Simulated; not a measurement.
The cell whose phonons are given is a generated cell of HfN: the first start was made by placing the elements on the sites of a structure type, and the end was not matched to a known phase here, so it may be hypothetical. Known forms of HfN include space group No. 225.

Phonons of a relaxed structure of HfN by density-functional perturbation theory (low response-accuracy setting, no LO–TO term) at Γ and zone-boundary points with q components 0 or ½ of the primitive reciprocal vectors. The numbers are results of PBEsol (plane waves to 420 eV, PAW, scalar-relativistic), not measurements. Γ-centred k-mesh 12×12×12, Fermi–Dirac smearing 0.05 eV. The values are rounded to 5 cm⁻¹; in metals and narrow-gap cells they move by 10 % and more with mesh and smearing.

```
CELL_PARAMETERS angstrom
      0.00000     2.92246     2.92246
      2.92246     0.00000     2.92246
      2.92246     2.92246     0.00000
ATOMIC_POSITIONS crystal
  Hf 0.75000 0.75000 0.75000
  Hf 0.50000 0.50000 0.50000
  N  0.00000 0.00000 0.00000
  N  0.25000 0.25000 0.25000
```

Space group Fd-3m (No. 227), AFLOW prototype AB_cF16_227_a_b (B32, as in NaTl).

### Question
Is this structure dynamically stable at those wavevectors?

### Answer
It is dynamically unstable: imaginary modes at Γ (275i cm⁻¹), L (½, 0, 0) (345i cm⁻¹), X (½, ½, 0) (300i cm⁻¹).

### Question
Give the phonon wavenumbers.

### Answer
| q | wavenumbers (cm⁻¹; i marks imaginary) |
|---|---|
| Γ | 275i (×3), 0 (×3), 70 (×3), 260 (×3) |
| L (½, 0, 0) | 345i (×2), 215i, 130i, 110i (×2), 135 (×2), 170, 260, 275 (×2) |
| X (½, ½, 0) | 300i (×2), 115i (×2), 85i (×2), 130 (×2), 140 (×2), 345 (×2) |

No spin polarisation in the result.
